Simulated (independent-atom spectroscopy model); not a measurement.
Calculated for a thin film: kinematic factor at the mean atomic weight, Rutherford cross section in the laboratory frame with L'Ecuyer screening, area = atoms × cross section. Energy loss, isotope splitting and nuclear resonances are left out, resolution is ideal, and atoms about as light as the ion give no peak. Conditions: 1 MeV ⁴He ions, scattering angle 170°.

Task: Which composition gives this spectrum?

```tsv
energy (keV)	relative intensity
784	14.2
861	100.0
```

In this model the signal per atom, relative to the largest, is 0.426 for the peak at 784, 1.00 for the peak at 861.

A. Zn₃Pd
B. ZnPd₃
C. Zn₁₀Pd₃
D. Zn₅Pd₃

Result: B. Assignments: 784 Zn, 861 Pd. Intensity over signal per atom gives Zn 14.2/0.426 ≈ 33, Pd 100.0/1.00 ≈ 100, in the ratio 1 : 3.
